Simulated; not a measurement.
TePb2S in space group R-3m (No. 166; Te on 3b, Pb on 6c, S on 3a) under volume change, plane-wave PAW LDA, shape and atoms relaxed at each volume.

| V (Å³/atom) | E − E(relaxed) (meV/atom) | P (GPa) | gap on the k-mesh (eV) |
|---|---|---|---|
| 25.903 | 47.7 | 6.49 | 0.00 |
| 26.757 | 20.0 | 3.97 | 0.11 |
| 27.611 | 4.7 | 1.83 | 0.21 |
| 28.465 | 0.0 | 0.00 | 0.31 |
| 29.319 | 4.2 | -1.55 | 0.39 |
| 30.173 | 16.1 | -2.87 | 0.47 |
| 31.027 | 34.4 | -3.98 | 0.54 |

Problem. What does a third-order Birch–Murnaghan fit give for V₀, B₀ and B′?

Solution. V₀ = 28.47 Å³/atom, B₀ = 55.9 GPa, B′ = 4.4.

The workflow started from a Materials Project entry (that database holds measured and hypothetical structures alike); the Crystallography Open Database copy checked does not list it. Its standing as an ambient phase is unchecked. The LDA relaxation kept the symmetry of its start; of distortions, only those at the zone centre were tested. Spin–orbit coupling is left out wherever it is not named.

Potentials: the later of the program's two PAW sets.
